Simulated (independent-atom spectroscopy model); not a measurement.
## Electron backscattering and penetration of CsCeCdSe₃

Material: CsCeCdSe₃, density 5.233 g/cm³ (from a cell in the Crystallography Open Database). Monte Carlo simulation with 6000 electron tracks, free-atom Dirac elastic cross sections and the Joy-Luo stopping power; no straggling, secondaries or channelling.

Beam tilt 45° from the normal.

```csv
beam (keV),backscatter coefficient,mean exit energy / beam energy,depth holding 99 % of tracks (nm),median deposition depth (nm),radius holding 90 % of exits (nm)
2,0.45,0.72,55,14,30
10,0.48,0.76,570,160,330
50,0.49,0.78,7900,2200,4400
```

Run: 2.0 s of CPU time on 1 thread of Intel(R) Xeon(R) Processor @ 2.60GHz (shared host), peak memory 0.87 GiB.
